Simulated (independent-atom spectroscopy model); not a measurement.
## Ion backscattering of Ho₂AlNi₂

Material: Ho₂AlNi₂, density 8.659 g/cm³ (from a DFT-relaxed cell). Calculated for a thin film: kinematic factor at the mean atomic weight, Rutherford cross section in the laboratory frame with L'Ecuyer screening, area = atoms × cross section. Energy loss, isotope splitting and nuclear resonances are left out, resolution is ideal, and atoms about as light as the ion give no peak.

Conditions: 0.1 MeV ¹H ions, scattering angle 120°.

| energy (keV) | assignment | relative intensity | kinematic factor | cross section (b/sr) |
| --- | --- | --- | --- | --- |
| 89.4 | Al | 2.1 | 0.8940 | 38.3 |
| 95.0 | Ni | 19.3 | 0.9498 | 173 |
| 98.2 | Ho | 100.0 | 0.9818 | 895 |

Q: How do the shares of the listed intensity compare with the atomic fractions?

A: Ho: 82.3 % of the intensity, 40.0 % of the atoms; Ni: 15.9 % of the intensity, 40.0 % of the atoms; Al: 1.8 % of the intensity, 20.0 % of the atoms. The Rutherford cross section grows roughly as Z².
